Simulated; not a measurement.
Relaxed CsSnBr3 (cubic perovskite):

```
CELL_PARAMETERS angstrom
      5.76451     0.00000     0.00000
      0.00000     5.76451     0.00000
      0.00000     0.00000     5.76451
ATOMIC_POSITIONS crystal
  Cs 0.00000 0.00000 0.00000
  Sn 0.50000 0.50000 0.50000
  Br 0.00000 0.50000 0.50000
  Br 0.50000 0.50000 0.00000
  Br 0.50000 0.00000 0.50000
```

Two-dimensional scan of atom 5 (Br, nearest neighbour Sn at 2.882 Å; its periodic images, 5.8 Å or more away, move with it): u runs along (0.707, 0.707, 0.000), v along (0.000, 0.000, 1.000) (Cartesian). Cell and other atoms are fixed.

Method: PBEsol (plane waves to 420 eV, PAW, scalar-relativistic). k mesh 5×5×5 (Γ-centred), Fermi-Dirac smearing 0.05 eV. Compression counts positive. On this mesh the relaxed cell isn't quite at rest: it carries a pressure of -0.1 GPa (compression positive) at the zero of the scan, so changes of that size or less are uncertain. CsSnBr3 was placed on the cubic-perovskite prototype, the structure that it takes near room temperature and above; on cooling it distorts. CsSnBr3 was relaxed with its symmetry unable to fall.

Changes of P (GPa) from the point u = 0.000 Å, v = 0.000 Å when one coordinate moves alone (two changes are said to add if the coupling is within 5 % of the smaller one, nearly so within 20 %):

| point | change |
|---|---|
| u = 0.000 Å, v = -0.950 Å | 0.225 |
| u = 0.000 Å, v = -0.475 Å | 0.031 |
| u = -0.950 Å, v = 0.000 Å | 3.854 |
| u = -0.475 Å, v = 0.000 Å | 0.918 |
| u = 0.475 Å, v = 0.000 Å | 0.918 |
| u = 0.950 Å, v = 0.000 Å | 3.854 |
| u = 0.000 Å, v = 0.475 Å | 0.031 |
| u = 0.000 Å, v = 0.950 Å | 0.225 |

Problem. Do the two effects add at u = -0.950 Å, v = -0.950 Å? Give the computed change.

Solution. The sum of the single changes is 3.854 + (0.225) = 4.079; the calculation gives 3.407, so the coupling contributes -0.672 (over 20 % of the smaller single change, not additive).

(A displaced cell: forces are minus the slopes of the energy, force constants its curvatures, and phonons follow from these.)
